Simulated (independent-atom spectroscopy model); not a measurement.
**DySiPt: ion backscattering**

Material: DySiPt, density 11.691 g/cm³ (from a cell in the Crystallography Open Database). Calculated for a thin film: kinematic factor at the mean atomic weight, Rutherford cross section in the laboratory frame with L'Ecuyer screening, area = atoms × cross section. Energy loss, isotope splitting and nuclear resonances are left out, resolution is ideal, and atoms about as light as the ion give no peak.

Input settings:

```yaml
task: "rbs"
elements: ["Dy", "Si", "Pt"]
counts: [1, 1, 1]
density: 11.691   # g/cm^3
ion: "He"
ion_energy: 2.0   # MeV
scattering_angle: 120   # deg
```

Conditions: 2 MeV ⁴He ions, scattering angle 120°.

```csv
energy (keV),assignment,relative intensity,kinematic factor,cross section (b/sr)
1300,Si,3.2,0.6500,0.440
1858,Dy,71.8,0.9288,9.89
1881,Pt,100.0,0.9403,13.8
```
